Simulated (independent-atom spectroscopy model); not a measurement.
## H₈PdN₂Cl₆: microprobe k-ratios

Material: H₈PdN₂Cl₆, density 2.535 g/cm³ (from a DFT-relaxed cell). k-ratios are calculated against notional pure-element standards by Monte Carlo with 8000 tracks; absorption is included, secondary fluorescence is not, and H to Be give no line. Absorption of lines under 1 keV comes from tables that are poor there, so their k-ratios are uncertain by tens of per cent; lines near an edge of the matrix are ill-defined too.

Beam 10 keV at normal incidence, take-off angle 40°.

```
 line  mass share (%)  k-ratio  k / mass fraction  escaping fraction  mean depth (nm)
Pd Lα            29.9    0.222               0.74               0.88              290
 N Kα             7.9   0.0192               0.24               0.16              370
Cl Kα            59.9    0.586               0.98               0.96              300
```

Run: 0.46 s of CPU time on 1 thread of Intel(R) Xeon(R) Processor @ 2.60GHz (shared host), peak memory 0.87 GiB. The time includes the standards where they had not yet been cached.
